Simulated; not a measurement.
## Mn$_{2}$As$_{2}$O$_{7}$: input and output

Input file of the program:

```yaml
crystal:
  lattice:
    - [3.362903, 4.351993, 0.0]
    - [3.362903, -4.351993, 0.0]
    - [1.009388, 0.0, -4.49363]
  atoms:
    - { symbol: O, position: [0.0, 0.0, 0.0] }
    - { symbol: O, position: [0.388, 0.078, 0.292] }
    - { symbol: O, position: [0.922, 0.612, 0.708] }
    - { symbol: O, position: [0.612, 0.922, 0.708] }
    - { symbol: O, position: [0.078, 0.388, 0.292] }
    - { symbol: Mn, position: [0.307, 0.693, 0.5] }
    - { symbol: Mn, position: [0.693, 0.307, 0.5] }
    - { symbol: As, position: [0.21, 0.21, 0.108] }
    - { symbol: As, position: [0.79, 0.79, 0.892] }
    - { symbol: O, position: [0.392, 0.392, 0.767] }
    - { symbol: O, position: [0.608, 0.608, 0.233] }
  symmetry: { tolerance: 0.0003 }
kpoints:
  mp_grid: { grid: [5, 5, 6], shift: [0, 0, 0] }
  band_path:
    path:
      - [0.0, 0.0, 0.0]
      - [0.5, -0.5, 0.0]
      - [0.5, -0.5, -0.5]
      - [0.0, 0.0, -0.5]
      - [0.0, 0.0, 0.0]
      - [0.0, -0.5, -0.5]
      - [0.0, 0.0, 0.0]
      - [0.0, -0.5, 0.0]
    npoints: 8
magnetization:
  spin_polarized: false
scf:
  occupations: { method: fermi_dirac, width: 0.0257 }
  lower_state_search: "off"
  max_iter: 200
hamiltonian:
  pseudopotentials: { kind: paw }
  xc: r2scan
basis:
  ecutwfc: 500
  fft_grid_basis: typed
output:
  forces: true
  stress: true
  eigenvalues: true
  populations: true
  elf: true
  write_potential: true
  volumetric_format: npy
  dos:
    e_range: [-12, 8]
    de: 0.05
    projected: { site_lists: { As: [As], Mn: [Mn], O: [O] } }
checkpoint:
  read: saved_state
```

The saved state is an earlier solution for the same cell, perhaps on another mesh. 

Parts of the output:

```
Pseudopotentials: kind: paw
Pseudopotential: O, paw, valence charge 6, recommended cutoff 500 eV (meta_gga), O.paw
Pseudopotential: Mn, paw, valence charge 15, recommended cutoff 500 eV (meta_gga), Mn.paw
Pseudopotential: As, paw, valence charge 15, recommended cutoff 500 eV (meta_gga), As.paw
Functional definition: r2SCAN
  exchange = r2scan_x(k0 = k0, k1 = k1, a1 = a1)
  correlation = r2scan_c
Crystal: 11 atoms, lattice volume = 131.532 Å³
Basis set: ecut = 500 eV, 3321 PW (Γ), exchange–correlation on 180×180×144 points (64 copies of the dense FFT grid, shifted against one another)
Bands: 62, of which v1, the nominal top of the filled ones, is band 51 counted from 1 (50 counted from 0)
Symmetry: 4 space group operations
Space group: C2/m (ITA 12), of the structure as read, at distance tolerance 1.5e-3 Å
k-points: 48 of 150
Initial density: read from a saved state, or passed on in memory by an earlier SCF of this step, an earlier step, the calling program or the single point that the run made first
Functional: x = r2scan, c = r2scan; τ floored in thin density (d = 2e-4 eV/Å³)
SCF iter   1: F=-21508.1373 eV  Δρ=5.14e-3  dr2=3.56e-3  dr2_τ=1.00e-2
SCF iter   2: F=-21508.1385 eV  Δρ=2.66e-3  dr2=2.85e-3  dr2_τ=1.14e-4
SCF iter   3: F=-21508.1389 eV  Δρ=2.30e-3  dr2=2.05e-3  dr2_τ=1.09e-4
SCF iter   4: F=-21508.1397 eV  Δρ=1.06e-3  dr2=6.41e-4  dr2_τ=5.28e-5
SCF iter   5: F=-21508.1399 eV  Δρ=4.93e-4  dr2=2.94e-4  dr2_τ=8.31e-6
SCF iter   6: F=-21508.1400 eV  Δρ=6.16e-4  dr2=1.96e-4  dr2_τ=6.30e-6
SCF iter   7: F=-21508.1401 eV  Δρ=1.96e-4  dr2=2.18e-5  dr2_τ=1.09e-6
SCF iter   8: F=-21508.1401 eV  Δρ=7.03e-5  dr2=3.53e-6  dr2_τ=1.55e-7
SCF iter   9: F=-21508.1401 eV  Δρ=3.67e-5  dr2=4.63e-7  dr2_τ=2.28e-8
SCF iter  10: F=-21508.1401 eV  Δρ=2.75e-5  dr2=2.42e-7  dr2_τ=1.34e-8
SCF iter  11: F=-21508.1401 eV  Δρ=1.31e-5  dr2=5.84e-8  dr2_τ=3.44e-9
Free energy (F): -21508.1401 eV
Harris-Foulkes:  -21508.1401 eV  (|F-HF|=1.97e-8)
Internal energy: -21508.0890 eV  (E = F + TS)
E sigma→0 (E₀):  -21508.1145 eV
Entropy (-TS):   -0.0510 eV (-4.638 meV/atom)
Fermi energy:    9.6594 eV
--- Stress (GPa, compression-positive) ---
        5.1679       0.0000      -9.6711
        0.0000       4.7552       0.0000
       -9.6712       0.0000      -1.7546
  P = ⅓ Tr σ = 2.7228 GPa (27.228 kbar)
--- Löwdin populations: 11 sites ---
  site symbol       q [e]
     0      O      6.7643
     1      O      6.8079
     2      O      6.8079
     3      O      6.8079
     4      O      6.8079
     5     Mn     13.9352
     6     Mn     13.9352
     7     As     12.9204
     8     As     12.9204
     9      O      6.8190
    10      O      6.8190
  spilling = 0.0064 (of n_electrons = 102.0000)
```

Origin: a known structure type with other elements, at an estimated volume, so it need not be a known compound. Caveats: no spin polarisation, so a magnetic state may lie lower; atoms or cell far from equilibrium.

Cost: the run behind this (11 atoms in its input) took 2.8 min of wall time on one thread (processor not recorded). The program was a development build.
